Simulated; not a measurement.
FeW2B2 (space group Immm)

```xyz
5
Lattice="-1.5611 2.3136 3.5767 1.5611 -2.3136 3.5767 1.5611 2.3136 -3.5767" Properties=species:S:1:pos:R:3 pbc="T T T"
Fe     0.0000     0.0000     0.0000
B      0.0000     0.9165     3.5767
B      1.5611     1.3971     0.0000
W      0.0000     2.3136     1.4508
W      1.5611     0.0000     2.1259
```

E(V) scan at fixed shape, V₀ the volume above. The atoms relax within the cell's symmetry.

The numbers are results of r2SCAN (plane waves to 500 eV, PAW, scalar-relativistic), not measurements. k mesh 13×13×13 (Γ-centred), Fermi-Dirac smearing 0.05 eV. E stands for the smeared free energy. Stress and pressure are positive under compression. With the shape held, the modulus is that of even scaling; a crystal free to change shape is softer. FeW2B2 was relaxed with its symmetry unable to fall. Relaxed FeW2B2 ends ferromagnetic. Spin-orbit coupling is left out, though W is heavy. This structure of FeW2B2 comes from the Materials Project and wasn't matched to a measured cell, so whether it has been observed is unchecked. The magnetic order is the one the run started from; other orders were not tried. ΔE is measured from the relaxed starting cell. The last digit holds for this mesh only.

```json
[
 {"V (Å³/atom)": "9.715", "ΔE (meV/atom)": "42.1"},
 {"V (Å³/atom)": "9.818", "ΔE (meV/atom)": "28.7"},
 {"V (Å³/atom)": "9.921", "ΔE (meV/atom)": "withheld"},
 {"V (Å³/atom)": "10.025", "ΔE (meV/atom)": "9.9"},
 {"V (Å³/atom)": "10.128", "ΔE (meV/atom)": "4.3"},
 {"V (Å³/atom)": "10.231", "ΔE (meV/atom)": "1.1"},
 {"V (Å³/atom)": "10.335", "ΔE (meV/atom)": "0.0"},
 {"V (Å³/atom)": "10.438", "ΔE (meV/atom)": "1.0"},
 {"V (Å³/atom)": "10.541", "ΔE (meV/atom)": "4.0"},
 {"V (Å³/atom)": "10.645", "ΔE (meV/atom)": "8.8"},
 {"V (Å³/atom)": "10.748", "ΔE (meV/atom)": "15.4"},
 {"V (Å³/atom)": "10.851", "ΔE (meV/atom)": "23.6"},
 {"V (Å³/atom)": "10.955", "ΔE (meV/atom)": "33.3"}
]
```

Task: Fit a third-order Birch-Murnaghan form (E₀, V₀, B₀, B₀′ free) to the given rows and predict ΔE at V = 9.921.

Result: Least squares on the 12 given rows: ΔE = E₀ + (9V₀B₀/16)·y²·[2 + (B₀′ − 4)y], y = (V₀/V)^(2/3) − 1, with V₀ = 10.335 Å³/atom, B₀ = 321.6 GPa (160.2 GPa = 1 eV/Å³; the term in eV is multiplied by 1000), B₀′ = 4.90, E₀ = 0.01 meV/atom; root-mean-square residual 0.04 meV/atom. At 9.921 the fit gives 18.0 meV/atom; the calculation gives 18.0 meV/atom, the same to the digits shown. For the pressure the fit gives 14.5 GPa against the computed 14.5 GPa.

(A scan under strain: stresses follow from slopes of the energy per volume, elastic moduli from its curvatures.)
